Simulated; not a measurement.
Relaxing CmRh₂ (MoPt2-type structure)

Computed with an electronic-structure code (plane waves, PAW, 420 eV cutoff): PBE+U (U_eff = 4 eV on Cm 5f), scalar-relativistic, collinear spin, Γ-centred 12×12×12 mesh, 0.05 eV Gaussian smearing; PAW files: the program's generated set soft_2.

The start was a prototype's sites filled with these elements, not a measured cell.

The start:

```
Cm Rh
1.0
    -1.54939    2.20650    4.64815
     1.54939   -2.20650    4.64815
     1.54939    2.20650   -4.64815
Cm Rh
1 2
Direct
  0.00000 0.00000 0.00000
  0.64667 0.64667 0.00000
  0.35333 0.35333 0.00000
```

Moments typed, the run going on from the state of an earlier one (μB, in the order of the atoms): 7.0, 0.0, 0.0.

The first steps of the search for zero pressure:

```csv
run,level,k-mesh,kind,V (Å³/atom),P (GPa),gap on the mesh (eV),largest moment (μB)
1,PBE+U,8×8×8,fixed cell,21.19,-8.4,metal,6.90
2,PBE+U,8×8×8,"shape and atoms relaxed, volume fixed",21.19,-7.6,metal,6.90
```

Question: At which volume does PBE+U reach zero pressure?

Answer: About 19.2 Å³/atom, about 9 % under the start.

The steps that followed:

```csv
run,level,k-mesh,kind,V (Å³/atom),P (GPa),E − E(final) (meV/atom),gap on the mesh (eV),largest moment (μB)
3,PBE+U,8×8×8,"shape and atoms relaxed, volume fixed",20.13,-3.8,–,metal,6.88
4,PBE+U,8×8×8,"shape and atoms relaxed, volume fixed",19.32,-0.3,–,metal,6.87
5,PBE+U,12×12×12,"shape and atoms relaxed, volume fixed",19.32,-0.3,0.0,metal,6.88
6,PBE+U,12×12×12,"shape and atoms relaxed, volume fixed",19.24,0.1,0.0,metal,6.87
```

The final structure (symmetry read at 0.01 Å). The structure is orthorhombic, space group Immm (No. 71). Conventional cell: a = 3.131 Å, b = 3.849 Å, c = 9.582 Å, α = 90.00°, β = 90.00°, γ = 90.00°. Around Cm (site symmetry mmm) lie 10 Rh at 2.90 to 3.12 Å and 2 Cm at 3.13 Å. Around Rh (site symmetry mm2) lie 4 Rh at 2.68 Å and 1 Cm at 2.90 Å. (Shells end 15 % past the nearest neighbour.)

- Of 6 converged starts of the open shells, 6 reached the lowest state found.
- Among 2 magnetic starts the lowest energy, to 0.5 meV/atom, came from: ferromagnetic. The next state (no spin polarisation) lies 2087.6 meV/atom higher.
- At the final geometry the gap, band path included, is zero (metallic) and the site spin moments are Cm 6.87; Rh -0.16 μB.
- The runs in the table took roughly 16 core-minutes.

These numbers lack spin–orbit coupling. The run wasn't fully tested for a lower electronic state. Site moments are of spin, integrated over atomic spheres. No antiparallel order was tried.
